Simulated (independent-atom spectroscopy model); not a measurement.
**Angle-resolved photoemission from 0.66 nm Si₃N₄ on Al₂O₃**

Simulated: angle-resolved photoelectron peak ratio of a uniform film on a substrate, with effective attenuation lengths from TPP-2M inelastic mean free paths (nominal band gaps) corrected for elastic scattering by the single-scattering albedo, Dirac-Hartree-Slater cross sections, magic-angle geometry in the dipole approximation. Angles are from the surface normal. Film Si₃N₄ (2.84 g/cm³) on Al₂O₃ (3.95 g/cm³), photon energy 1486.7 eV, peaks N 1s (film) and O 1s (substrate).

Attenuation lengths: 2.34 nm for the film peak in the film, 2.10 nm for the substrate peak in the film and 2.06 nm in the substrate.

The ratio is R = R∞·[1 − exp(−d/(L_f cos θ))]/exp(−d/(L_s cos θ)), with L_f and L_s the first two lengths and R∞ = 0.4886 the ratio of the bulk signals, which holds the third.

| emission angle (°) | film/substrate ratio |
| --- | --- |
| 0 | 0.165 |
| 10 | 0.168 |
| 20 | 0.177 |
| 30 | 0.195 |
| 40 | 0.227 |
| 45 | 0.251 |
| 50 | 0.283 |
| 55 | 0.329 |
